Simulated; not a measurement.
# LiYMg14O16: Electric field gradients

The cell is a Materials Project structure (computed, not necessarily an observed phase), atoms as given.

```cif
data_LiYMg14O16
_symmetry_space_group_name_H-M 'P4/mmm'
_symmetry_Int_Tables_number 123
_cell_length_a 8.6309
_cell_length_b 8.6309
_cell_length_c 4.3204
_cell_angle_alpha 90.000
_cell_angle_beta 90.000
_cell_angle_gamma 90.000
loop_
_atom_site_label
_atom_site_type_symbol
_atom_site_symmetry_multiplicity
_atom_site_Wyckoff_symbol
_atom_site_fract_x
_atom_site_fract_y
_atom_site_fract_z
Li Li 1 c 0.5000 0.5000 0.0000
Y Y 1 a 0.0000 0.0000 0.0000
Mg3 Mg 2 f 0.5000 0.0000 0.0000
Mg5 Mg 4 m 0.2648 0.0000 0.5000
Mg7 Mg 4 o 0.2586 0.5000 0.5000
Mg13 Mg 4 j 0.2618 0.2618 0.0000
O17 O 4 l 0.0000 0.2585 0.0000
O18 O 4 n 0.5000 0.2428 0.0000
O21 O 4 k 0.2481 0.2481 0.5000
O25 O 1 b 0.0000 0.0000 0.5000
O26 O 2 e 0.5000 0.0000 0.5000
O28 O 1 d 0.5000 0.5000 0.5000
```

One atom of each set is listed.

All values are calculated (DFT, r2SCAN, plane waves and PAW, scalar-relativistic, 500 eV cutoff, Γ-centred 3×3×6 k-points, Fermi–Dirac smearing 0.02 eV), not measured.

C_Q = eQV_zz/h, which is 24.18 MHz for Q = 1 b and V_zz = 10²¹ V/m²; η = (V_xx − V_yy)/V_zz. ν_Q = 3|C_Q|/[2I(2I − 1)].

⁶Li: I = 1, Q = -0.8080 mb; ²⁵Mg: I = 5/2, Q = 199.4 mb; ¹⁷O: I = 5/2, Q = -25.58 mb. Quadrupole moments are those of Pyykkö's year-2017 table.

Problem. Give the quadrupolar parameters of the distinct sites.

Solution. 

| site | atoms | first shell | C_Q (MHz) | η | ν_Q (MHz) |
| --- | --- | --- | --- | --- | --- |
| Li | 1 | 6 O at 2.16–2.22 Å | 0.002 | 0.00 | 0.003 |
| Mg3 | 2 | 6 O at 2.08–2.16 Å | 4.37 | 0.71 | 0.656 |
| Mg5 | 4 | 6 O at 2.03–2.29 Å | 1.64 | 0.67 | 0.246 |
| Mg7 | 4 | 6 O at 2.08–2.23 Å | 2.48 | 0.52 | 0.371 |
| Mg13 | 4 | 6 O at 2.06–2.26 Å | -2.81 | 0.11 | 0.422 |
| O17 | 4 | 5 Mg at 2.08–2.26 Å, 1 Y at 2.23 Å | 1.48 | 0.09 | 0.223 |
| O18 | 4 | 5 Mg at 2.06–2.16 Å, 1 Li at 2.22 Å | 0.856 | 0.37 | 0.128 |
| O21 | 4 | 6 Mg at 2.15–2.18 Å | -0.103 | 0.65 | 0.015 |
| O25 | 1 | 2 Y at 2.16 Å, 4 Mg at 2.29 Å | 3.00 | 0.00 | 0.449 |
| O26 | 2 | 6 Mg at 2.03–2.23 Å | -0.269 | 0.60 | 0.040 |
| O28 | 1 | 4 Mg at 2.08 Å, 2 Li at 2.16 Å | 1.37 | 0.00 | 0.205 |

An axis of threefold or higher order runs through Li, O25 and O28, so V_zz lies along it and η is zero. At O17 V_zz points along its one bond to Y (within 1°). At O18 V_zz points along its one bond to Li (within 1°).

Y has no stable isotope with a ground-state quadrupole moment in the table, so these sites are left out.

At this cell the r2SCAN pressure is -5 GPa, so with r2SCAN the cell would shrink if it were relaxed. The entry's cell may itself be off. Without spin–orbit coupling (the program notes it for Y) the gradients can shift by some per cent, and by up to a factor of two, as the program warns. With these PAW files V_zz is typically within 2 to 3 % of all-electron values, but misses above 10 % occur on Li.

Run time: a run of the calculation behind this (32 atoms in its input) took 1.9 min of wall time on one thread of Arm Neoverse V2. The command was `dft run input.yaml --threads 1 --pin off --max-ram 2560MiB --backend cpu --events-out ev --progress --plain --runs-dir out`. The host was shared, so the time is rough. The program was a development build.
